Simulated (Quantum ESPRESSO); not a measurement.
**LuBrO (P4/nmm) under strain**

```
LuBrO
1.0
    3.72589     0.00000     0.00000
    0.00000     3.72589     0.00000
    0.00000     0.00000     8.74631
Lu Br O
2 2 2
Direct
  0.00000   0.50000   0.36478
  0.50000   0.00000   0.63522
  0.50000   0.00000   0.17496
  0.00000   0.50000   0.82504
  0.00000   0.00000   0.50000
  0.50000   0.50000   0.50000
```
The cell was made here from a computed Materials Project entry: atoms relaxed in the unchanged cell (PBE without dispersion, pw.x of a modified build of Quantum ESPRESSO, symmetry kept). The parent is LuBrO in P4/nmm; whether this form has been observed was not checked. Stability against distortions was not tested. The layers lie 3.1 Å apart; this gap hangs on dispersion, and neither it nor the stacking was checked against the measured crystal. The run has no spin polarisation.

The last row's change in full: strained by +2 % along the unique axis and by -1 % across it, atoms relaxed (PBE, pw.x of Quantum ESPRESSO); the other rows go along the same path.

Method: field gradients by PBE PAW (JTH datasets; density from pw.x of Quantum ESPRESSO, gradients reconstructed from it by a script), 22.5 Ha, k-mesh 6×6×3 through Γ. Values are those of the named site's first atom. Cores are frozen. Against all-electron runs on small test molecules, this scheme's |Vzz| missed by −5 % on Br, −2 to +6 % on O. Lu had no test against all-electron runs. Spin–orbit coupling is left out, a limit on Lu. The structure is static (0 K, no zero-point motion).

Unchanged cell: Vzz Lu (a.u.) = 1.496, Vzz Br (a.u.) = -0.766, Vzz O (a.u.) = 0.229.

Problem. How do these values move along the path (axial strain (%): -2, +2)?

Solution. 
```csv
axial strain (%),Vzz Lu (a.u.),Vzz Br (a.u.),Vzz O (a.u.)
-2,1.652,-0.848,0.186
0,1.496,-0.766,0.229
+2,1.336,-0.665,0.272
```
